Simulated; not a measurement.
Problem. CsCl (rock salt, Fm-3m) is relaxed with the unnamed program at the r²SCAN level (PAW). What lattice parameters of the conventional cell result?

Solution. a = 7.006 Å.

Problem. Is it a metal or does it have a gap at this level?

Solution. A gap of 5.48 eV.

The workflow started from a Materials Project entry (that database holds measured and hypothetical structures alike); the Crystallography Open Database files this formula in space group No. 225, but the cells were not matched. It is not the phase usual at ambient conditions (space group No. 221). The cell was relaxed with r²SCAN under the symmetry of its start; its stability against distortions is not shown here. Scalar-relativistic: spin–orbit coupling is off unless named, which matters more the heavier the elements.

Potentials: the earlier of the program's two PAW sets.
